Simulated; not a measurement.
P: computed property card

P:
```cif
data_P8
_chemical_formula_sum 'P8'
_space_group_name_H-M_alt 'I4132'
_space_group_IT_number 214
_space_group_name_Hall 'I 4bd 2c 3'
_cell_length_a 6.02498
_cell_length_b 6.02498
_cell_length_c 6.02498
_cell_angle_alpha 90.000
_cell_angle_beta 90.000
_cell_angle_gamma 90.000
loop_
_atom_site_label
_atom_site_type_symbol
_atom_site_symmetry_multiplicity
_atom_site_Wyckoff_symbol
_atom_site_fract_x
_atom_site_fract_y
_atom_site_fract_z
_atom_site_occupancy
P1 P 8 a 0.12500 0.12500 0.12500 1
```
(The calculation used a cell of 4 atoms; values per cell refer to that cell.)

Space group I4_132 (No. 214); conventional cell a = 6.025 Å, b = 6.025 Å, c = 6.025 Å, α = 90.00°, β = 90.00°, γ = 90.00°.

Method: PBEsol (plane waves, PAW). Structure relaxed to zero pressure with the same functional. Other levels are named where they apply.

### Cell and energy

```json
{
 "volume_per_atom": "27.34 Å³",
 "density": "1.88 g/cm³"
}
```

### Electronic structure

```json
{
  "electronic_character": "metallic (no gap)",
  "Density of states at the Fermi level": "0.69 states/eV per atom (mean over ±0.08 eV)"
}
```

### Mechanics

```json
{
 "Bulk modulus (Birch–Murnaghan fit)": "42.6 GPa",
 "Pressure derivative B′": "8.0",
 "Elastic constants (relaxed ions, GPa)": "C11 = 44.1, C12 = 41.9, C44 = 8.6",
 "mechanical_stability": "stable (all eigenvalues of C positive)",
 "hill_bulk_and_shear_moduli": "42.6 and 4.0 GPa",
 "Young's modulus": "11.5 GPa",
 "Poisson's ratio": "0.45",
 "debye_temperature_from_the_elastic_constants": "164 K"
}
```

### Phonons

```json
{
 "highest_zone_centre_frequency": "471 cm^-1",
 "zone_centre_stability": "unstable, softest mode 199i cm⁻¹"
}
```

The start of the workflow was typed in or built on a structure type; neither database checked (COD, Materials Project) lists it. It is not the phase usual at ambient conditions (space group No. 64). The PBEsol relaxation kept the symmetry of its start. The volume moved by 30 % from the start of the relaxation. As this level gives no gap, shear constants depend on the k-mesh and smearing (Fermi–Dirac, 0.1 eV here). As this level gives no gap, phonon frequencies hold no LO–TO term and depend on the k-mesh and smearing (Fermi–Dirac, 0.1 eV here). On the denser mesh and wider smearing of the elastic run this cell carries a stress of 0.4 GPa.

Potentials: the earlier of the program's two PAW sets. The files were generated under PBE; for other functionals the program regenerates the frozen cores, and for LDA and PBEsol the local potential too.
